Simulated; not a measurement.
**Question.** Name crystals whose computed values (the unnamed program at the r²SCAN+D4 level (PAW)) fall in these windows: electron conductivity mass (mₑ) 0.27 to 0.35; gap (eV) 0.71 to 0.93.

**Answer.** 

```
crystal                            electron conductivity mass (mₑ)  gap (eV)
---------------------------------  -------------------------------  --------
PbSe, I4/mmm (Pb on 4e, Se on 4e)                             0.31      0.84
PtS2, CdI2 type                                               0.31      0.87
```
Others may fit too.

Not the usual ambient phase: PbSe, I4/mmm (Pb on 4e, Se on 4e). All cells were relaxed under the symmetry of their starts (and spin orders); stability against distortions was not tested throughout. Rows with no word on spin ran without spin polarisation. Spin–orbit coupling is left out wherever it is not named.

Potentials: the later of the program's two PAW sets.
